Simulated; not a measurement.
**How far is this TiSi4Mo from the hull?**

Theory: DFT PBE, scalar-relativistic, plane waves, PAW. Settings: cutoff 420 eV, Γ-centred meshes spaced at most about 0.3 Å⁻¹, and about 0.25 Å⁻¹ or finer for metals (2π included), Gaussian smearing. No spin polarisation.

Energies over the elements count from the elements' standard structures at the same level, with no fitted energy shifts.

Temperature and zero-point effects are left out. The k mesh leaves some 4 meV/atom of noise in the energy of each metallic cell.

The competitors are the elements and 14 reference phases of this chemical system (from databases or known types, among them Si2Mo, Si2Mo3, Si3Mo5, SiMo, SiMo3, Ti3Si, Ti5Si, Ti5Si3), relaxed at the same level; other known phases may be missing.

The candidate was reached from: Ti/Mo ordered on a cell of TiSi2.

```xyz
6
Lattice="0.0000 4.1433 4.2810 2.3452 0.0000 4.2810 2.3452 4.1433 0.0000" Properties=species:S:1:pos:R:3 pbc="T T T"
Ti    3.5178    6.2150    6.4216
Si    2.3452    6.9647    4.2810
Si    2.3452    1.3220    4.2810
Si    1.1726    0.8051    2.1405
Si    1.1726    3.3382    2.1405
Mo    2.3452    4.1433    4.2810
```

Task: Is it stable, and against what?

Result: Not stable. Its formation energy is -0.506 eV/atom. The lowest competing mixture at this composition is this:

```
phase       space group             source  share of atoms  ΔE_f (eV/atom)
Si2Mo  I4/mmm (No. 139)                COD          0.5000          -0.494
TiSi2     Cmcm (No. 63)  Materials Project          0.5000          -0.566
```

The mixture lies at -0.530 eV/atom, and the candidate lies 24 meV/atom above it. The candidate matches no cell in the subsets of the Crystallography Open Database and the Materials Project at hand. Such a margin is small enough for a metastable phase. Whether it is a true minimum wasn't tested by phonons. It holds Si–Si bonds in all directions (shortest 2.49 Å).
